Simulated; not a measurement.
A model phase of BaTiS₃ is hexagonal.

Simulated powder pattern, Cu Kα1, λ = 1.54056 Å (kinematic, ideal powder, no thermal factors, no anomalous dispersion; the 18 strongest lines at most, above 1 %, up to 2θ = 90°):

| 2θ (°) | I/Imax (%) |
|---|---|
| 21.25 | 66 |
| 26.19 | 56 |
| 30.12 | 21 |
| 33.82 | 13 |
| 33.96 | 100 |
| 38.27 | 9.1 |
| 40.33 | 17 |
| 43.27 | 17 |
| 43.39 | 21 |
| 46.21 | 12 |
| 48.55 | 11 |
| 53.89 | 26 |
| 55.99 | 12 |
| 58.57 | 9.0 |
| 62.83 | 10 |
| 62.97 | 14 |
| 65.24 | 14 |
| 89.53 | 12 |

### Question
Assign Miller indices and find the cell.

### Answer
Centring P, a = 11.778 Å, b = 11.778 Å, c = 5.929 Å, α = 90.00°, β = 90.00°, γ = 120.00°. Lines: 21.25° (1 1 -2 1), 26.19° (3 0 -3 0), 30.12° (0002), 33.82° (1 1 -2 2), 33.96° (2 2 -4 1), 38.27° (2 1 -3 2), 40.33° (3 0 -3 2), 43.27° (2 2 -4 2), 43.39° (4 1 -5 1), 46.21° (3 3 -6 0), 48.55° (1 1 -2 3), 53.89° (6 0 -6 0), 55.99° (2 2 -4 3), 58.57° (5 2 -7 1), 62.83° (4 1 -5 3), 62.97° (6 0 -6 2), 65.24° (4 4 -8 1), 89.53° (8 2 -10 1). The structure behind the pattern has space group P6₃cm (No. 185); the lines alone need not fix it.

The structure was relaxed: PBE, not spin-polarised, no dispersion term. The cell is a decorated prototype, which may or may not be a known phase. By spglib and pymatgen, symprec 0.01 Å.
